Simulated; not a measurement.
Relaxed IrO2 (rutile):

```xyz
6
Lattice="4.5293 0.0000 0.0000 0.0000 4.5293 0.0000 0.0000 0.0000 3.1799" Properties=species:S:1:pos:R:3 pbc="T T T"
Ir     0.0000     0.0000     0.0000
Ir     2.2647     2.2647     1.5900
O      1.3970     1.3970     0.0000
O      3.6617     0.8676     1.5900
O      0.8676     3.6617     1.5900
O      3.1323     3.1323     0.0000
```

Two-dimensional scan of atom 1 (Ir, nearest neighbour O at 1.976 Å; its periodic images, 3.2 Å or more away, move with it): u runs along (1.000, 0.000, 0.000), v along (0.000, 1.000, 0.000) (Cartesian). Cell and other atoms are fixed.

The numbers are results of PBE (plane waves to 420 eV, PAW, scalar-relativistic), not measurements. k mesh 8×8×12 (Γ-centred), Fermi-Dirac smearing 0.05 eV. Points where atoms come too close for the PAW data are left out (x in tables, blank in figures). With partly filled bands, energies and forces of such displacements shift with the k mesh and the smearing. Fu and Fv are the components of the force on the atom. IrO2 is run without spin polarisation and with no Hubbard U. IrO2 was relaxed with its symmetry unable to fall. Spin-orbit coupling is left out, though Ir is heavy. The PAW data are the program's earlier set.

### Question
Predict the Fu (eV/Å) at all points of the grid u = -0.300, -0.200, -0.100, 0.000, 0.100, 0.200, 0.300 by v = -0.300, -0.200, -0.100, 0.000, 0.100, 0.200, 0.300.

### Answer
Fu (eV/Å), with u across and v down:

```tsv
v \ u	-0.300	-0.200	-0.100	0.000	0.100	0.200	0.300
-0.300	x	10.81	5.09	0.04	-4.19	-7.19	-7.92
-0.200	13.21	8.44	3.89	-0.32	-4.08	-7.20	-9.22
-0.100	10.92	7.18	3.43	-0.25	-3.74	-6.87	-9.45
0.000	9.81	6.76	3.45	0.00	-3.45	-6.76	-9.81
0.100	9.45	6.87	3.74	0.25	-3.43	-7.18	-10.92
0.200	9.22	7.20	4.08	0.32	-3.89	-8.44	-13.21
0.300	7.92	7.19	4.19	-0.04	-5.09	-10.81	x
```

(For displaced atoms, the force is minus the slope of the energy, and its curvature is a force constant, which sets phonon frequencies.)
